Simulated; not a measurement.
**In2SnTe2: balancing the decomposition**

Computed with DFT PBE, scalar-relativistic, plane waves, PAW. Settings: cutoff 420 eV, Γ-centred meshes spaced at most about 0.3 Å⁻¹, and about 0.25 Å⁻¹ or finer for metals (2π included), Gaussian smearing. No spin polarisation.

The zero of energy is the elements' standard structures at the same level; no fitted shifts are applied. The references include grey tin.

These are static total energies at zero pressure. Spin–orbit coupling, which can matter for Te, is left out. The reference form of Te is held partly by dispersion forces, which this level lacks.

A trial structure of In2SnTe2 (reached from: random cell; relaxed: space group P4/mmm (No. 123), a = 4.299 Å, c = 9.197 Å) has a formation energy of 0.135 eV/atom. At its composition the lowest mixture among the elements and 11 reference phases computed alike (others may be missing) consists of these:

```csv
phase,source,ΔE_f (eV/atom)
Sn (solid),element,0.000
In4Te3 (Pnnm),Materials Project,-0.286
SnTe (Fm-3m),Materials Project,-0.288
```

Task: Write the balanced decomposition and find its energy per atom, per formula unit and per mole of formula units.

Result: Balancing In, Sn and Te gives 2 In2SnTe2 → Sn + In4Te3 + SnTe. The left side holds 10 atoms, and the products take 1/10 (Sn), 7/10 (In4Te3) and 2/10 (SnTe) of them. The mixture therefore lies at 1/10 × (0.000) + 7/10 × (-0.286) + 2/10 × (-0.288) = -0.258 eV/atom. The reaction energy is -0.258 − (0.135) = -0.393 eV/atom. Times 5 atoms that is -1.965 eV per In2SnTe2, and times 96.485 it is -190 kJ per mole of In2SnTe2. Decomposition is downhill, so the trial structure is unstable against this mixture.
